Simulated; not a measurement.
An input:

Input:
```yaml
crystal:
  lattice:
    - [-1.9035196538, 3.8307659517, 5.0779329158]
    - [1.9035196538, -3.8307659517, 5.0779329158]
    - [1.9035196538, 3.8307659517, -5.0779329158]
  atoms:
    - { symbol: Rb, position: [0.6943643229, 0.1943643229, 0.5] }
    - { symbol: Rb, position: [0.3056356771, 0.8056356771, 0.5] }
    - { symbol: Pd, position: [0.0, 0.0, 0.0] }
    - { symbol: Se, position: [0.2126258323, 0.5, 0.7126258323] }
    - { symbol: Se, position: [0.7873741677, 0.5, 0.2873741677] }
kpoints:
  mp_grid: { grid: [8, 8, 8] }
hamiltonian:
  xc: r2scan
  pseudopotentials: { kind: paw }
scf:
  occupations: { method: gaussian, width: 0.01 }
relax:
  f_tol: 0.01
  max_steps: 60
  cell: { stress_tol: 0.008 }
output: { eigenvalues: true }
```

Q: How many symmetry operations and irreducible k-points will the run report?

A: 8 operations, 95 of 512 k-points.

Q: With a cutoff of 500 eV, how many plane waves at Γ?

A: 3737.

It took about 5 core-minutes (a rough figure) on shared server cores.

Space group Immm. The first step of the workflow began from a Materials Project structure, measured or hypothetical; the Crystallography Open Database copy checked does not list it. Whether it is the stable phase at ambient conditions was not checked. The cell was relaxed with r²SCAN under the symmetry of its start; its stability against distortions is not shown here. No spin polarisation was allowed.

Potentials: the later of the program's two PAW sets.

The program is a plane-wave DFT code.
